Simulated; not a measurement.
CdS (wurtzite, P6_3mc) at seven volumes, the unnamed program at the PBE level (PAW), shape and atoms relaxed at each. One row is withheld.

```
V (Å³/atom)  P (GPa)  gap on the k-mesh (eV)
-----------  -------  ----------------------
23.693          6.23                    1.33
24.475             ?                       ?
25.256          1.74                    1.18
26.037          0.00                    1.11
26.818         -1.47                    1.04
27.599         -2.72                    0.97
28.380         -3.77                    0.91
```

Task: Fit the shown pressures and predict the withheld one.

Result: P = (3/2)B₀(x^(7/2) − x^(5/2))[1 + (3/4)(B′ − 4)(x − 1)] with x = (V₀/V)^(2/3). Least squares on the six rows gives V₀ = 26.037 Å³/atom, B₀ = 53.2 GPa, B′ = 4.55. At V = 24.475, x = 1.0421 and P = 3.79 GPa. The run itself gave 3.79 GPa.

Task: Do the same for the gap.

Result: A parabola in y = ln(V/V₀) gives E_g = 1.11 + (-2.3)y + (0)y² eV; at y = -0.0619 that is 1.25 eV. The run gave 1.26 eV.

The cell was relaxed with PBE under the symmetry of its start. Scalar-relativistic: spin–orbit coupling is off unless named, which matters more the heavier the elements.

Potentials: the later of the program's two PAW sets.
